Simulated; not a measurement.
TeO₂ (rutile, P4_2/mnm), PBE in a plane-wave PAW code, all energies at zero smearing, with the estimated change up to a 700 eV cutoff added, with one set of potentials and settings (totals compare only within such a set). Cell of 6 atoms (2 Te, 4 O): -16224.344 eV.

```
element                            reference phase  E (eV/atom)
-------  -----------------------------------------  -----------
Te                     P3_221, 3 atoms in the cell   -6979.9590
O        C2/m, 4 atoms in the cell, spin-polarised    -565.0000
```

Formation energy per atom, worked out: (-16224.344 − 2×(-6979.9590) − 4×(-565.0000))/6 = -0.738 eV/atom (-71 kJ per mol of atoms), at 0 K, without zero-point energy or fitted corrections.

A made-up cell: these elements were put on the sites of a structure type; the Crystallography Open Database files this formula in space group No. 136, but the cells were not matched. Whether it is the stable phase at ambient conditions was not checked. Symmetry was held in the PBE relaxation; whether a distortion lowers the energy is not shown. The volume moved by 65 % from the start of the relaxation. The references are the lowest solids computed at this level, not always the standard phases (solids in place of the gases). Spin–orbit coupling is left out wherever it is not named.

Potentials: the later of the program's two PAW sets.
